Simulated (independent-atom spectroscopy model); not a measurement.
Rb₂Mn₃S₄: photoelectron survey

Material: Rb₂Mn₃S₄, density 3.292 g/cm³ (from a DFT-relaxed cell). Peak areas are calculated for a homogeneous solid (computed cross sections, dipole angular factors, TPP-2M paths, tabulated binding energies of the elements, no chemical shifts). The TPP-2M gap parameter is set to 0, which shortens the paths if the solid is an insulator. Listed are full shells bound by more than 14 eV, with kinetic energy above 150 eV and area above 1 % of the strongest (a doublet is listed only if both partners pass the cuts on binding and kinetic energy, and then whole if its stronger partner passes 1 %); Auger lines and the 2s levels of N, O and F are left out, and shallow levels are bands in real solids.

Conditions: photon energy 1486.7 eV, 54.7° between source and analyser.

Peaks as binding energy (eV) (assignment, relative intensity): 15.3 (Rb 4p3/2, 4.7), 16.3 (Rb 4p1/2, 2.5), 30.5 (Rb 4s, 2.9), 47.2 (Mn 3p, 23.9), 82.3 (Mn 3s, 11.2), 112.0 (Rb 3d5/2, 27.1), 113.0 (Rb 3d3/2, 18.6), 162.5 (S 2p3/2, 23.2), 163.6 (S 2p1/2, 11.9), 230.9 (S 2s, 29.3), 239.1 (Rb 3p3/2, 40.6), 248.7 (Rb 3p1/2, 20.9), 326.7 (Rb 3s, 17.1), 638.7 (Mn 2p3/2, 100.0), 649.9 (Mn 2p1/2, 51.3), 769.1 (Mn 2s, 42.3).
